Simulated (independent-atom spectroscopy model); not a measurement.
## Microprobe k-ratios of Cu₃Sb

Material: Cu₃Sb, density 8.716 g/cm³ (from a DFT-relaxed cell). k-ratios are calculated against notional pure-element standards by Monte Carlo with 8000 tracks; absorption is included, secondary fluorescence is not, and H to Be give no line.

Beam 20 keV at normal incidence, take-off angle 40°.

```
 line  mass share (%)  k-ratio  k / mass fraction  escaping fraction  mean depth (nm)
Cu Kα            61.0    0.625               1.02               0.96              250
Sb Lα            39.0    0.360               0.92               0.84              300
```

Run: 0.75 s of CPU time on 1 thread of Intel(R) Xeon(R) Processor @ 2.60GHz (shared host), peak memory 0.87 GiB. The time includes the standards where they had not yet been cached.
